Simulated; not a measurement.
hypothetical Rh (diamond)

```
Rh
1.0
    0.00000     5.43306     5.43306
    2.71653     2.71653     5.43306
    2.71653     2.71653     0.00000
Rh
4
Direct
  0.00000   0.75000   0.75000
  0.50000   0.75000   0.75000
  0.00000   0.50000   0.50000
  0.50000   0.50000   0.50000
```

The atoms are displaced by Q × the pattern below (from a DFPT mode at X = (0.5, 0.5, 0.0), largest move 1; Q in Å), at fixed cell. It is one choice among 2 degenerate patterns. (q is in reciprocal vectors of the primitive cell; the cell shown is doubled to hold the pattern.)

| atom | x | y | z |
|---|---|---|---|
| Rh1 | 0.000 | 1.000 | 0.000 |
| Rh2 | 0.000 | -1.000 | 0.000 |
| Rh3 | 1.000 | 0.000 | 0.000 |
| Rh4 | -1.000 | 0.000 | 0.000 |

Level of theory: PBEsol (plane waves to 420 eV, PAW, scalar-relativistic). k mesh 15×15×15 (Γ-centred), Fermi-Dirac smearing 0.05 eV. The energy includes the smearing's −TS. With partly filled bands, energies and forces of such displacements shift with the k mesh and the smearing. Rh is run without spin polarisation. Rh was placed on the diamond prototype; in this space group it isn't among the measured cells at hand, so it is a hypothetical phase, unless it forms under other conditions; the measured ambient cells at hand have space group No. 225. Rh was relaxed with its symmetry unable to fall. ΔE is measured from the undisplaced structure. The last digit holds for this mesh only.

| Q (Å) | ΔE (meV/cell) |
|---|---|
| -0.660 | -233.9 |
| -0.550 | -243.8 |
| -0.440 | withheld |
| -0.330 | -156.5 |
| -0.220 | -86.7 |
| -0.110 | -25.3 |
| 0.000 | 0.0 |
| 0.110 | -25.3 |
| 0.220 | -86.7 |
| 0.330 | -156.5 |
| 0.440 | withheld |
| 0.550 | -243.8 |
| 0.660 | -233.9 |

Fit an even polynomial form (powers 2, 4, 6) to the given rows and predict ΔE at Q = -0.440.

Least squares on the 11 given rows: ΔE = (-1969)·Q² + (5133)·Q⁴ + (-4240)·Q⁶, in meV/cell with Q in Å; root-mean-square residual 1.92 meV/cell. At -0.440 the fit gives -219.6 meV/cell; the calculation gives -211.8 meV/cell, so the interpolation is off by -7.8 (-3.7 %). The quadratic term alone would give -381.2 meV/cell: it is negative, as the undisplaced cell is unstable along this move.

(For displaced atoms, the force is minus the slope of the energy, and its curvature is a force constant, which sets phonon frequencies.)
